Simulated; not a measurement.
**Data sheet: SiO$_{2}$ (DFT)**

SiO₂:
```yaml
crystal:
  lattice:
    - [5.03055, 0.00000, 0.00000]
    - [0.00000, 5.03055, 0.00000]
    - [0.00000, 0.00000, 7.01403]
  atoms:
    - { symbol: Si, position: [0.20231, 0.20231, 0.00000] }
    - { symbol: Si, position: [0.29769, 0.70231, 0.75000] }
    - { symbol: Si, position: [0.79769, 0.79769, 0.50000] }
    - { symbol: Si, position: [0.70231, 0.29769, 0.25000] }
    - { symbol: O, position: [0.60113, 0.73974, 0.67794] }
    - { symbol: O, position: [0.76026, 0.10113, 0.42794] }
    - { symbol: O, position: [0.39887, 0.26026, 0.17794] }
    - { symbol: O, position: [0.23974, 0.89887, 0.92794] }
    - { symbol: O, position: [0.10113, 0.76026, 0.57206] }
    - { symbol: O, position: [0.26026, 0.39887, 0.82206] }
    - { symbol: O, position: [0.89887, 0.23974, 0.07206] }
    - { symbol: O, position: [0.73974, 0.60113, 0.32206] }
```

Space group P4_32_12 (No. 96); conventional cell a = b = 5.031 Å, c = 7.014 Å, α = β = γ = 90.00°.

Method: plane-wave PAW PBEsol. Geometry: relaxed at this level of theory. Other levels are named where they apply.

### Cell and energy

* **Volume per atom**: 14.79 Å³
* **Density**: 2.25 g/cm³
* **Formation energy from the elements (no fitted shifts)**: -271 kJ/mol-atom

### Electronic structure

- Band gap: 5.57 eV (direct)
- Valence-band maximum: at Γ
- Conduction-band minimum: at Γ
- Electron effective mass: 0.54 mₑ (isotropic)
- Hole effective mass: 1.6 along z (mₑ)
- HSE06 gap on the PBEsol cell: 7.40 eV

### Mechanics

- Bulk modulus (Birch–Murnaghan fit) = 13.1 GPa
- Pressure derivative B′ = 3.2
- Elastic constants (relaxed ions, GPa) = C11 = 52.3, C12 = 3.0, C13 = -8.1, C33 = 43.8, C44 = 70.5, C66 = 26.1
- Mechanical stability = stable (all eigenvalues of C positive)
- Hill bulk and shear moduli = 13.3 and 39.6 GPa
- Young's modulus = 59.7 GPa
- Poisson's ratio = -0.25
- Debye temperature from the elastic constants = 544 K

### Dielectric response

Electronic dielectric constant ε∞ (DFPT): 2.28 (xx = yy), 2.26 (zz)
Static dielectric constant ε0 (ions relaxed, cell fixed): 4.14 (xx = yy), 3.93 (zz)
Born charges (a third of the trace): Si +3.34, O -1.67 e

### Phonons

- Highest zone-centre frequency (without LO–TO term): 1177 cm^-1
- Zone-centre stability: no imaginary mode at Γ

The first step of the workflow began from a Materials Project structure, measured or hypothetical; the Crystallography Open Database files this formula in space group No. 96, but the cells were not matched. It is not the phase usual at ambient conditions (space group No. 92, 152, 154). Symmetry was held in the PBEsol relaxation. The references are the lowest solids computed at this level, not always the standard phases (solids in place of the gases).

Potentials: the later of the program's two PAW sets.
